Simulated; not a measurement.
WO3:
```xyz
16
Lattice="3.8213 0.0000 0.0000 0.0000 7.6249 0.0000 0.0000 0.0000 7.4531" Properties=species:S:1:pos:R:3 pbc="T T T"
W      3.6456     5.5048     5.5902
W      0.1757     2.1201     1.8628
W      0.1757     1.6923     5.5894
W      3.6456     5.9326     1.8637
O      3.8071     0.0802     1.8662
O      0.0143     7.5447     5.5868
O      0.0143     3.8927     1.8603
O      3.8071     3.7322     5.5928
O      0.0062     1.9091     3.7266
O      3.8151     5.7158     3.7265
O      3.8151     5.7216     7.4530
O      0.0062     1.9033     0.0000
O      1.9514     1.9911     1.8632
O      1.8699     5.6338     5.5898
O      1.8699     5.8036     1.8633
O      1.9514     1.8213     5.5898
```

Relaxed with LDA in a plane-wave PAW code. Indices refer to the conventional cell of Pbcm, a = 3.821 Å, b = 7.625 Å, c = 7.453 Å, α = 90.00°, β = 90.00°, γ = 90.00°.

Q: Simulate the powder diffraction pattern (Cu Kα1, λ = 1.54056 Å; lines above 1 %) up to 2θ = 90°.

A: Simulated powder pattern, Cu Kα1, λ = 1.54056 Å (kinematic, ideal powder, no thermal factors, no anomalous dispersion; the 30 strongest lines at most, above 1 %, up to 2θ = 90°):

```json
[
 {"2θ (°)": "23.26", "d (Å)": "3.821", "I/Imax (%)": "99", "hkl": "(100)"},
 {"2θ (°)": "23.31", "d (Å)": "3.812", "I/Imax (%)": "94", "hkl": "(020)"},
 {"2θ (°)": "23.86", "d (Å)": "3.727", "I/Imax (%)": "100", "hkl": "(002)"},
 {"2θ (°)": "26.06", "d (Å)": "3.416", "I/Imax (%)": "10", "hkl": "(110)"},
 {"2θ (°)": "26.23", "d (Å)": "3.394", "I/Imax (%)": "16", "hkl": "(021)"},
 {"2θ (°)": "33.17", "d (Å)": "2.699", "I/Imax (%)": "48", "hkl": "(120)"},
 {"2θ (°)": "33.56", "d (Å)": "2.668", "I/Imax (%)": "53", "hkl": "(102)"},
 {"2θ (°)": "33.60", "d (Å)": "2.665", "I/Imax (%)": "51", "hkl": "(022)"},
 {"2θ (°)": "35.34", "d (Å)": "2.538", "I/Imax (%)": "12", "hkl": "(121)"},
 {"2θ (°)": "35.62", "d (Å)": "2.518", "I/Imax (%)": "9.1", "hkl": "(112)"},
 {"2θ (°)": "41.27", "d (Å)": "2.186", "I/Imax (%)": "34", "hkl": "(122)"},
 {"2θ (°)": "47.55", "d (Å)": "1.911", "I/Imax (%)": "16", "hkl": "(200)"},
 {"2θ (°)": "47.67", "d (Å)": "1.906", "I/Imax (%)": "13", "hkl": "(040)"},
 {"2θ (°)": "48.84", "d (Å)": "1.863", "I/Imax (%)": "19", "hkl": "(004)"},
 {"2θ (°)": "49.30", "d (Å)": "1.847", "I/Imax (%)": "12", "hkl": "(041)"},
 {"2θ (°)": "53.61", "d (Å)": "1.708", "I/Imax (%)": "14", "hkl": "(220)"},
 {"2θ (°)": "53.69", "d (Å)": "1.706", "I/Imax (%)": "13", "hkl": "(140)"},
 {"2θ (°)": "53.88", "d (Å)": "1.700", "I/Imax (%)": "16", "hkl": "(202)"},
 {"2θ (°)": "53.99", "d (Å)": "1.697", "I/Imax (%)": "13", "hkl": "(042)"},
 {"2θ (°)": "54.76", "d (Å)": "1.675", "I/Imax (%)": "19", "hkl": "(104)"},
 {"2θ (°)": "54.79", "d (Å)": "1.674", "I/Imax (%)": "19", "hkl": "(024)"},
 {"2θ (°)": "55.19", "d (Å)": "1.663", "I/Imax (%)": "14", "hkl": "(141)"},
 {"2θ (°)": "55.31", "d (Å)": "1.659", "I/Imax (%)": "11", "hkl": "(212)"},
 {"2θ (°)": "59.48", "d (Å)": "1.553", "I/Imax (%)": "15", "hkl": "(222)"},
 {"2θ (°)": "59.55", "d (Å)": "1.551", "I/Imax (%)": "12", "hkl": "(142)"},
 {"2θ (°)": "60.31", "d (Å)": "1.533", "I/Imax (%)": "19", "hkl": "(124)"},
 {"2θ (°)": "66.43", "d (Å)": "1.406", "I/Imax (%)": "8.0", "hkl": "(143)"},
 {"2θ (°)": "70.54", "d (Å)": "1.334", "I/Imax (%)": "9.2", "hkl": "(204)"},
 {"2θ (°)": "75.43", "d (Å)": "1.259", "I/Imax (%)": "10", "hkl": "(224)"},
 {"2θ (°)": "75.50", "d (Å)": "1.258", "I/Imax (%)": "9.1", "hkl": "(144)"}
]
```

The workflow started from a Materials Project entry (that database holds measured and hypothetical structures alike); the Crystallography Open Database copy checked does not list it. COD files the formula under space group No. 2, 14, 62, 129, 130, 191, so this cell is another polymorph or a model. Its standing as an ambient phase is unchecked. The LDA relaxation kept the symmetry of its start; of distortions, only those at the zone centre were tested, and some modes there are weakly imaginary. No spin polarisation was allowed. No Hubbard U is applied. Point labels and valley counts follow the cell and symmetry of the run, lower than the named group. Spin–orbit coupling is left out wherever it is not named.

Potentials: the later of the program's two PAW sets.
